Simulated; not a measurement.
YAl2Si2 in space group P-3m1 (No. 164; Si on 2d, Al on 2d, Y on 1a) is relaxed with the unnamed program at the PBE level (PAW). What lattice parameters of the conventional cell result?

a = 4.211 Å, c = 6.561 Å.

Give the free coordinates with the occupied sites.

In one choice of origin and axes:

```csv
atom,site,symmetry,x,y,z
Si,2d,3m.,0.3333,0.6667,0.2599
Al,2d,3m.,0.6667,0.3333,0.3549
Y,1a,-3m.,0.0000,0.0000,0.0000
```

Is it a metal or does it have a gap at this level?

No gap at this level.

The workflow started from an entry of the Crystallography Open Database (COD). Its standing as an ambient phase is unchecked. Symmetry was held in the PBE relaxation; whether a distortion lowers the energy is not shown. The run is not spin-polarised. Spin–orbit coupling is left out wherever it is not named.

Potentials: the later of the program's two PAW sets.
